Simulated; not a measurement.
An input:

Input:
```yaml
crystal:
  lattice:
    - [-2.6858349296, 2.6858349296, 5.3081251368]
    - [2.6858349296, -2.6858349296, 5.3081251368]
    - [2.6858349296, 2.6858349296, -5.3081251368]
  atoms:
    - { symbol: Ga, position: [0.5, 0.5, 0.0] }
    - { symbol: Cu, position: [0.25, 0.75, 0.5] }
    - { symbol: Ge, position: [0.75, 0.25, 0.5] }
    - { symbol: Se, position: [0.1123176463, 0.109913134, 0.4558507386] }
    - { symbol: Se, position: [0.890086866, 0.3459376046, 0.0024045123] }
    - { symbol: Se, position: [0.6540623954, 0.6564669077, 0.5441492614] }
    - { symbol: Se, position: [0.3435330923, 0.8876823537, 0.9975954877] }
kpoints:
  mp_grid: { grid: [7, 7, 7] }
  band_path:
    path:
      - [[0.0, 0.0, 0.0], [0.0, 0.0, 0.5], [0.25, 0.25, 0.25], [0.0, 0.5, 0.0], [0.0, 0.0, 0.0], [0.5, 0.5, -0.5], [0.3140053591, 0.6859946409, -0.3140053591]]  # Γ-X-P-N-Γ-M-S
      - [[-0.3140053591, 0.3140053591, 0.3140053591], [0.0, 0.0, 0.0]]  # S_0-Γ
      - [[0.0, 0.0, 0.5], [-0.1280107182, 0.1280107182, 0.5]]  # X-R
      - [[0.5, 0.5, -0.1280107182], [0.5, 0.5, -0.5]]  # G-M
      - [VBM, CBM]
    npoints: 12
basis: { xc_grid: 2 }
hamiltonian:
  xc: lda
  pseudopotentials: { kind: paw }
scf:
  n_extra_bands: 14
  convergence: { dr2_threshold: 0.0000000001 }
  occupations: { method: fixed }
checkpoint: { write: static.run }
output:
  forces: true
  stress: true
  eigenvalues: true
  cutoff_correction: 700 eV
  dos:
    e_range: [-15.0, 12.0]
    de: 0.05
    nscf_kmesh: { grid: [11, 11, 11] }
    projected: { site_lists: { cell: [Cu, Ga, Ge, Se] } }
```

How many symmetry operations and irreducible k-points will the run report?

4 operations, 52 of 343 k-points.

With a cutoff of 420 eV, how many plane waves at Γ?

2969.

It took roughly 4 core-minutes on shared server cores.

Space group I-4. The workflow started from a Materials Project entry (that database holds measured and hypothetical structures alike); the Crystallography Open Database copy checked does not list it. Its standing as an ambient phase is unchecked. Symmetry was held in the LDA relaxation; of distortions, only those at the zone centre were tested. The run is not spin-polarised.

Potentials: the later of the program's two PAW sets.

The program is a plane-wave DFT code.
